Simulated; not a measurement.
MnN$_{4}$Si$_{2}$:
```xyz
14
Lattice="2.8925 0.0000 0.0000 0.0000 4.9939 0.0000 0.0000 0.0000 39.0000" Properties=species:S:1:pos:R:3 pbc="T T F"
N      1.4463     4.1491    16.2166
Si     0.0000     3.3185    16.7180
N      0.0000     3.3254    18.4510
Mn     0.0000     0.0000    19.5000
N      1.4463     4.1655    20.5490
Si     1.4463     4.1724    22.2820
N      0.0000     3.3418    22.7834
N      0.0000     1.6522    16.2166
Si     1.4463     0.8216    16.7180
N      1.4463     0.8284    18.4510
Mn     1.4463     2.4970    19.5000
N      0.0000     1.6685    20.5490
Si     0.0000     1.6754    22.2820
N      1.4463     0.8448    22.7834
```
The run is spin-polarised; directions of the spins, atom by atom: 0 0 0 ↑ 0 0 0 0 0 0 ↓ 0 0 0.
Free-standing layer in the xy plane with vacuum along z and no interaction between images.

Relaxed with r²SCAN+D4.

Question: All from the unnamed program at the r²SCAN+D4 level (PAW), unless another level is named. Give the hole effective mass, in the valley at Γ.

Answer: 1.7 along x, 0.57 along y (mₑ).

Question: And the electron affinity (Kohn–Sham)?

Answer: 4.76 eV.

Question: And the electron effective mass, in the valley at Γ?

Answer: 0.32 along x, 14 along y (mₑ).

Space group C2/m (MA2Z4 (octahedral core, outer Z over the far inner Z)-type). The layer was typed in or built on a layer type; whether it exists free-standing was not checked. The cell was relaxed with r²SCAN+D4 under the symmetry of its start, as lowered by the spin order; its stability against distortions is not shown here. Magnetic state: antiferromagnetic, chosen from 2 collinear starts compared on coarse meshes (ties went to the first, and starts can fall back to one state), not a proven ground state. Other orbital occupations within this spin state were not tried. No Hubbard U is applied. Point labels and valley counts follow the cell and symmetry of the run, lower than the named group.

Potentials: the later of the program's two PAW sets.

Edges and masses are those of Kohn–Sham bands, whose gap is no quasiparticle gap.
